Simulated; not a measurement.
Data:

SiB2Mo2:
Space group Cmmm (No. 65); a = 3.0620 Å, b = 11.1825 Å, c = 3.1411 Å, α = β = γ = 90.00°

```
atom  site  symmetry       x       y       z
----  ----  --------  ------  ------  ------
Si      2a       mmm  0.0000  0.0000  0.0000
Mo      4j       m2m  0.5000  0.1366  0.5000
B       4i       m2m  0.0000  0.2076  0.0000
```
(The calculation used a cell of 5 atoms; values per cell refer to that cell.)

This is the PBE-relaxed structure.

Task: All from the unnamed program at the PBE level (PAW), unless another level is named. Give the electronic character.

Result: metallic (no gap).

Task: Give the formation energy from the elements (no fitted shifts).

Result: -0.35 eV/atom.

Task: Next, the density of states at the Fermi level?

Result: 0.28 states/eV per atom (mean over ±0.08 eV).

The start of the workflow was typed in or built on a structure type; neither database checked (COD, Materials Project) lists it. Its standing as an ambient phase is unchecked. The PBE relaxation kept the symmetry of its start; whether a distortion lowers the energy is not shown. No spin polarisation was allowed. The references are the lowest solids computed at this level, not always the standard phases. Spin–orbit coupling is left out wherever it is not named.

Potentials: the earlier of the program's two PAW sets.
